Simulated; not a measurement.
Task: Eu (bcc (W type), Im-3m) is relaxed with LDA in a plane-wave PAW code. What lattice parameters of the conventional cell result?

Result: a = 4.105 Å.

Its a lies far below tabulated measurements. The moment of about 7.2 μB per atom fits the half-filled 4f shell of divalent Eu, so a change of valence doesn't explain this.

The cell was relaxed with LDA under the symmetry of its start. Spin order of the final state: ferromagnetic, chosen from 3 collinear starts compared on coarse meshes (ties went to the first, and starts can fall back to one state), not a proven ground state. Textbook magnetic order: helical. The volume lies over 15 % below that of the usual cell of this phase; LDA tends to bind too strongly, and here it treats the 4f electrons as valence without a U. Caveat: open 4f shells can settle in a state that is not the lowest. No Hubbard U is applied. Spin–orbit coupling is left out wherever it is not named.

Potentials: the later of the program's two PAW sets.
